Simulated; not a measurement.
# ZnCd3Se2: balancing the decomposition

Theory: DFT PBE, scalar-relativistic, plane waves, PAW. Settings: cutoff 420 eV, Γ-centred meshes spaced at most about 0.3 Å⁻¹, and about 0.25 Å⁻¹ or finer for metals (2π included), Gaussian smearing. No spin polarisation.

Formation energies are uncorrected and refer to the elements' standard structures at the same level.

These are static total energies at zero pressure. The reference form of Se is held partly by dispersion forces, which this level lacks.

A trial structure of ZnCd3Se2 (reached from: Al3Ni2Pt type (P4/mmm); relaxed: space group P4/mmm (No. 123), a = 3.997 Å, c = 9.645 Å) has a formation energy of -0.130 eV/atom. At its composition the lowest mixture among the elements and 9 reference phases computed alike (others may be missing) consists of these:

| phase | source | ΔE_f (eV/atom) |
| --- | --- | --- |
| Cd (solid) | element | -0.006 |
| CdSe (F-43m) | Materials Project | -0.633 |
| ZnSe (F-43m) | Materials Project | -0.713 |

The lowest database cell of Cd (-0.006) lies slightly below the reference, hence the non-zero entry.

Task: Write the balanced decomposition and find its energy per atom, per formula unit and per mole of formula units.

Result: Balancing Zn, Cd and Se gives ZnCd3Se2 → 2 Cd + CdSe + ZnSe. The left side holds 6 atoms, and the products take 2/6 (Cd), 2/6 (CdSe) and 2/6 (ZnSe) of them. The mixture therefore lies at 2/6 × (-0.006) + 2/6 × (-0.633) + 2/6 × (-0.713) = -0.451 eV/atom. The reaction energy is -0.451 − (-0.130) = -0.321 eV/atom. Times 6 atoms that is -1.926 eV per ZnCd3Se2, and times 96.485 it is -186 kJ per mole of ZnCd3Se2. Decomposition is downhill, so the trial structure is unstable against this mixture.
